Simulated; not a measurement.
Eu2PBr (R-3m), DFT, PBE, PAW with the program's default frozen-core files, scalar-relativistic.

Command: `dft run input.yaml --threads 2 --pin off --max-ram 6144MiB --backend cpu --events-out ev --progress --plain --runs-dir out`

```yaml
crystal:
  lattice:
    - [2.1925, 1.2658404652, 7.3]
    - [-2.1925, 1.2658404652, 7.3]
    - [0.0, -2.5316809304, 7.3]
  atoms:
    - { symbol: Eu, position: [0.23728, 0.23728, 0.23728], spin: 3.685 }
    - { symbol: Eu, position: [0.76272, 0.76272, 0.76272], spin: 3.685 }
    - { symbol: P, position: [0.5, 0.5, 0.5] }
    - { symbol: Br, position: [0.0, 0.0, 0.0] }
magnetization:
  spin_polarized: true
  initial_magnetization: 7.37
  spin_locking: { lock_magnetization: hard }
kpoints:
  mp_grid: { grid: [9, 9, 9] }
scf:
  occupations: { method: fixed }
  max_iter: 75
hamiltonian:
  xc: pbe
  pseudopotentials: { kind: paw }
output:
  forces: true
  stress: true
  eigenvalues: true
```

Q: How does this run end?

A: The program refused the input. Fixed occupations need whole electron counts in each spin channel, which a fractional held moment doesn't give.
```
Error: inconsistent input (scf.occupations.method, magnetization.initial_magnetization): a σ = 0 step fill (method: fixed, or a smearing width below the step floor) with lock_magnetization: hard fills the spin channels independently at N_up = (N_el + M)/2 = 26.685 and N_down = (N_el − M)/2 = 19.315 (N_el = 46, M = 7.37) — both must be integers for a σ = 0 step fill; set magnetization.initial_magnetization to an even integer, or use a smearing method with a finite width, such as fermi_dirac
```

Cost: the run behind this (4 atoms in its input) lasted 0.05 s of wall time on 2 threads of Intel Xeon 6975P-C (Granite Rapids), with a peak memory of 0.1 GiB. The host was shared with other jobs. The program was a development build.
